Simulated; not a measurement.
# Structure search for Cu2SnO

Computed with DFT PBE, scalar-relativistic, plane waves, PAW. Settings: cutoff 420 eV, Γ-centred meshes spaced at most about 0.3 Å⁻¹, and about 0.25 Å⁻¹ or finer for metals (2π included), Gaussian smearing. No spin polarisation.

The zero of energy is the elements' standard structures at the same level (O₂ as a molecule); no fitted shifts are applied. The references include grey tin.

These are static total energies at zero pressure. Larger cells and other orderings weren't all tried, so the list isn't exhaustive. No Hubbard U is applied to the 3d shell of Cu.

Invented guesses were relaxed alike, and ends that match in structure were merged. ΔE counts from the first row. Coordination counts Cu or Sn atoms around O (for each partner element, those within 1.25 times its shortest distance or 1.15 times the sum of covalent radii, where it is the nearest in units of that sum or under 1.3; the shortest distance is added where it is long for a bond). The ends were matched against large subsets of the Crystallography Open Database and the Materials Project, so a missing match doesn't prove that a structure is unreported.

| # | reached from | type and space group | atoms | Å³/atom | coordination | ΔE (meV/atom) | gap on mesh (eV) | in databases |
| --- | --- | --- | --- | --- | --- | --- | --- | --- |
| 1 | random cell | P4/mmm (No. 123) | 4 | 16.5 | O 4 | 0 | 0.00 | no match |
| 2 | TaInSe2 type (P-6m2) | P-6m2 (No. 187) | 4 | 14.4 | O 6 | 74 | 0.00 | no match |
| 3 | random cell | P4/mmm (No. 123) | 4 | 17.4 | O 4 from 2.4 Å | 757 | 0.00 | no match |
| 4 | CaFeO2 type (P4/mmm) | P4/mmm (No. 123) | 4 | 16.7 | O 8 from 2.8 Å | 932 | 0.00 | no match |

The lowest: Space group P4/mmm (No. 123), tetragonal, a = 3.875 Å, c = 4.385 Å. Around Cu lie 2 O at 1.94 Å, 4 Cu at 2.74 Å and 4 Sn at 2.93 Å; around Sn lie 8 Cu at 2.93 Å; O has 4 Cu at 1.94 Å. Its energy over the elements is −0.10 eV/atom. Whether it is stable depends on the other phases of the system, which aren't compared here. An observed structure of this formula, if there is one, may be missing.

```
CELL_PARAMETERS angstrom
3.87493 0.00000 0.00000
0.00000 3.87493 0.00000
0.00000 0.00000 4.38467
ATOMIC_POSITIONS crystal
Cu 0.00000 0.50000 0.50000
Cu 0.50000 0.00000 0.50000
Sn 0.00000 0.00000 0.00000
O 0.50000 0.50000 0.50000
```

The second: Space group P-6m2 (No. 187), hexagonal, a = 3.169 Å, c = 6.604 Å. Cu has 3 O at 2.21 Å, 1 Cu at 2.48 Å and 3 Sn at 2.76 Å; around Sn lie 6 Cu at 2.76 Å, 6 Sn at 3.17 Å and 2 O at 3.30 Å; O is surrounded by 6 Cu at 2.21 Å, 6 O at 3.17 Å and 2 Sn at 3.30 Å. Counting Cu or Sn atoms around O, the first has O 4 and the second has O 6. Cells relaxed within their symmetry can be saddle points.

```
Cu Sn O
1.0
     3.16928    0.00000    0.00000
    -1.58464    2.74468    0.00000
     0.00000    0.00000    6.60423
Cu Sn O
2 1 1
Cartesian
  1.5846 0.9149 2.0622
  1.5846 0.9149 4.5420
  0.0000 0.0000 0.0000
  0.0000 0.0000 3.3021
```

Some types were kept out of the candidates beforehand, so the set may lack a known form.
